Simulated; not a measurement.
Relativistic treatment of Zr3Ag

```yaml
crystal:
  lattice:
    - [4.56600, 0.00000, 0.00000]
    - [0.00000, 4.56600, 0.00000]
    - [0.00000, 0.00000, 3.98600]
  atoms:
    - { symbol: Zr, position: [0.50000, 0.50000, 0.00000] }
    - { symbol: Zr, position: [0.00000, 0.50000, 0.50000] }
    - { symbol: Zr, position: [0.50000, 0.00000, 0.50000] }
    - { symbol: Ag, position: [0.00000, 0.00000, 0.00000] }
```

Atom numbers follow the list: Zr1, Zr2, Zr3, Ag4.

The cell is COD entry 1509571, as deposited and not checked against the literature; nothing was relaxed.

Spin polarisation is left out, and whether a magnetic state lies lower isn't shown here.

One fixed cell is solved with PBE by all-electron LAPW under different relativistic treatments. Pressure is positive in compression.

Settings: a Γ-centred 7×7×8 k mesh, Fermi–Dirac smearing of 0.05 eV, basis error target 1 meV/atom, no spin polarisation.

| setting | P (GPa) | lowest level at Γ above −25 eV, from the valence-band top or, without a gap, the Fermi level (eV) |
| --- | --- | --- |
| scalar-relativistic | 3.01 | -6.14 |
| non-relativistic | ? | ? |
| with spin–orbit coupling | 2.98 | -6.14 |

Task: Fill in "lowest level at Γ above −25 eV, from the valence-band top or, without a gap, the Fermi level (eV)" for the row "non-relativistic".

Result: -5.62.

Task: What belongs in the row "non-relativistic", column "P (GPa)"?

Result: 4.80.

Timing: 3 timed runs behind this (inputs of 4 atoms) took 84 s to 15 min of wall time each, on one thread of Arm Neoverse V2 or Intel Xeon at 2.7 GHz. Launch command: `dft run input.yaml --threads 1 --pin off --max-ram 4096MiB --backend cpu --events-out ev --progress --plain --runs-dir out`. The hosts were shared, and the program was a development build.
